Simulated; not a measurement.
BC₂:
```
CELL_PARAMETERS angstrom
      3.75176     0.00000     0.00000
      0.00000     3.75176     0.00000
      0.00000     0.00000    29.00000
ATOMIC_POSITIONS crystal
  B  0.00000 0.00000 0.50000
  B  0.50000 0.50000 0.50000
  C  0.12365 0.62365 0.52671
  C  0.87635 0.37635 0.52671
  C  0.62365 0.87635 0.47329
  C  0.37635 0.12365 0.47329
```
Free-standing layer in the xy plane with vacuum along z and no interaction between images.

In-plane strain on the PBE-relaxed layer, atoms relaxed; PBE (plane waves, PAW). The unstrained layer is a saddle point held by its symmetry (P-42_1m). Equal strain along x and y keeps that symmetry. Strain along x alone lowers it to P2_12_12, and the atoms then relax into a distorted structure of lower energy, with boron off the mid-plane, so those rows are not the elastic response of the unstrained structure. No larger cells were tried, so longer-range buckling is not allowed.

```
strain x / y (%)  ΔE (meV/atom)  tension xx (N/m)  tension yy (N/m)  thickness (Å)  work function (eV)
----------------  -------------  ----------------  ----------------  -------------  ------------------
-4 / -4                       ?                 ?                 ?              ?                   ?
-2 / -2                     5.5             -2.02             -2.02           1.62                6.21
-1 / 0                    -16.2              4.53            -10.13           1.55                6.16
0 / 0                       0.0              0.00              0.00           1.55                6.30
1 / 0                         ?                 ?                 ?              ?                   ?
2 / 2                       5.9              1.90              1.90           1.47                6.33
4 / 4                      19.8              2.05              2.05           1.35                6.27
```

Question: Some entries are withheld; supply them.

Answer: 
- -4 / -4, ΔE (meV/atom): 23.9
- -4 / -4, tension xx (N/m): -4.51
- -4 / -4, tension yy (N/m): -4.51
- -4 / -4, thickness (Å): 1.69
- -4 / -4, work function (eV): 6.09
- 1 / 0, ΔE (meV/atom): -23.7
- 1 / 0, tension xx (N/m): -9.71
- 1 / 0, tension yy (N/m): 5.19
- 1 / 0, thickness (Å): 1.50
- 1 / 0, work function (eV): 6.10

Space group P-42_1m (buckled pentagonal (penta-graphene)-type). The layer was typed in or built on a layer type; whether it exists free-standing was not checked. The cell was relaxed with PBE under the symmetry of its start. At this level the unstrained P-42_1m layer is dynamically unstable (an imaginary phonon at Γ).

Potentials: the later of the program's two PAW sets.
